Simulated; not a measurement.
input.yaml:

```yaml
crystal:
  lattice:
    - [4.172211743, 0.0, 0.0]
    - [0.0, 4.172211743, 0.0]
    - [0.0, 0.0, 4.1934125941]
  atoms:
    - { symbol: Ra, position: [0.0, 0.0, 0.0] }
    - { symbol: Mn, position: [0.5, 0.5, 0.5], spin: 3.5 }
basis:
  ecutwfc: 600
  ecutrho_ratio: 5
kpoints:
  mp_grid: { grid: [8, 8, 8] }
hamiltonian:
  xc: r2scan
scf:
  occupations: { method: gaussian, width: 0.05 }
output:
  forces: true
  stress: true
  eigenvalues: true
  populations: true
magnetization:
  spin_polarized: true
```

The cell came from substitution into a structure type; no database entry of this phase was matched, which doesn't show that none exists.

The output:

```
Pseudopotentials: kind: paw
Pseudopotential: Ra, paw, valence charge 20, recommended cutoff 540 eV (normal), Ra.paw
Pseudopotential: Mn, paw, valence charge 15, recommended cutoff 500 eV (meta_gga), Mn.paw
Crystal: 2 atoms, lattice volume = 72.996 Å³
Basis set: ecut = 600 eV, 2469 PW (Γ), exchange–correlation on 160×160×160 points (64 copies of the dense FFT grid, shifted against one another)
Bands: 24, of which v1, the nominal top of the filled ones, is band 18 counted from 1 (17 counted from 0)
Symmetry: 16 space group operations
Space group: P4/mmm (ITA 123), of the structure as read, at distance tolerance 4.2e-5 Å
Magnetic group: BNS 123.339 (UNI 999), of the structure as read, at distance tolerance 4.2e-5 Å
k-points: 75 of 512
Initial density: superposition of atomic densities (chi_scale 0.1, normalization cell)
Starting moments: Σ|m| = 3.5 μB on 1 of 2 sites
Initial wavefunctions: pseudopotential atomic-orbital guess
Functional: x = r2scan, c = r2scan; τ floored in thin density (d = 2e-4 eV/Å³)
iter 1 solved again at ethr=1.40e-3 eV; its pass at ethr=3.10e-3 eV (dr2=4.91e-1 eV) is discarded
```

SCF trace (energy estimate counted from the last row):
```tsv
iteration	ΔE (eV)	density residual (eV)	M (μB)
1	1.102	5.55e-1	3.962
2	0.827	2.23e-1	3.806
3	0.132	7.75e-2	3.788
4	0.107	5.61e-2	3.763
5	0.038	3.25e-2	3.745
6	0.028	1.84e-3	3.737
7	0.012	1.77e-3	3.759
8	2.9e-03	8.66e-4	3.763
9	1.7e-04	1.22e-4	3.766
10	2.1e-05	4.71e-5	3.766
11	6.0e-06	2.49e-6	3.766
12	1.0e-06	1.88e-6	3.767
13	2.0e-06	3.99e-7	3.767
14	0.000	8.09e-8	3.767
15	0.000	2.96e-8	3.767
16	0.000	2.23e-9	3.767
```

```
SCF 1 converged in 16 iterations: F = -19270.407793 eV  dr2 = 2.23e-9
SCF converged after 16 iterations
Magnetization: 3.7666 μB (19.3833 up, 15.6167 down)
Absolute magnetization: 5.1067 μB (∫|ρ↑−ρ↓|, with the PAW one-centre terms)
Per-site moments (μB) at R_I (Å): [(-0.17481, 1.49299), (4.41626, 1.49299)]
Free energy (F): -19270.407793 eV
E sigma→0 (E₀):  -19270.406614 eV
Entropy (-TS):   -0.002357 eV (-1.178 meV/atom)
Fermi energy:    10.082007 eV
--- Forces (eV/Å), atoms counted from 1 ---
  atom   1  Ra     0.00000000     0.00000000     0.00000000
  atom   2  Mn     0.00000000     0.00000000     0.00000000
--- Stress (GPa, compression-positive) ---
        0.892820       0.000000       0.000000
        0.000000       0.892820       0.000000
        0.000000       0.000000       0.773185
  P = ⅓ Tr σ = 0.8529 GPa (8.529 kbar)
--- Band table (eV; the first three rows and the last of 150) ---
  k-point 0 ↑: bands = ["-75.5274", "-55.3028", "-55.3018", "-55.2976", "-55.2970", "-55.2970", "-43.0058", "-43.0043", "-43.0043", "-20.8124", "-1.9454", "-1.9332", "-1.9332", "5.4380", "6.2834", "6.2848", "6.3875", "6.3875", "6.3924", "11.7689", "11.7701", "14.2276", "14.2901", "14.2901"]
  k-point 1 ↑: bands = ["-75.5273", "-55.3028", "-55.3018", "-55.2976", "-55.2970", "-55.2970", "-43.0058", "-43.0043", "-43.0043", "-20.8077", "-2.0770", "-1.9230", "-1.9230", "5.6839", "6.2975", "6.3294", "6.3883", "6.3883", "6.3951", "11.7176", "11.8045", "13.8842", "13.8842", "13.8850"]
  k-point 2 ↑: bands = ["-75.5273", "-55.3028", "-55.3017", "-55.2976", "-55.2970", "-55.2970", "-43.0060", "-43.0043", "-43.0043", "-20.7963", "-2.3707", "-1.8983", "-1.8983", "6.3283", "6.3308", "6.3912", "6.3912", "6.4015", "6.4422", "10.9637", "11.9002", "13.1674", "13.1674", "14.2120"]
  k-point 74 ↓: bands = ["-69.6553", "-55.3218", "-55.3209", "-55.3174", "-55.3168", "-55.3168", "-37.1463", "-37.1447", "-37.1447", "-20.7550", "-2.6217", "-2.6217", "-2.5997", "8.9688", "8.9876", "8.9876", "11.3637", "11.5685", "11.5776", "11.5776", "11.7548", "11.7631", "16.8600", "16.8921"]
--- Löwdin populations: 2 sites ---
  site symbol       q [e]    m [muB]
     0     Ra     19.0035    -0.2187
     1     Mn     14.9856     4.5705
```

In short (r²SCAN): pressure 0.9 GPa, gap on the mesh zero (metallic), site spin moments Ra -0.17; Mn 4.42 μB.

No spin–orbit coupling, a notable omission for heavy elements. The run wasn't fully tested for a lower electronic state. Site moments are of spin, integrated over atomic spheres. The moments were started parallel, and the real magnetic order may be another.

Of two timed runs behind this (inputs of 2 atoms), the shorter took 49 s of wall time and the longer 75 s, on 2 threads (processor not recorded). Among them: r2SCAN single point, 49 s. The program was a development build.
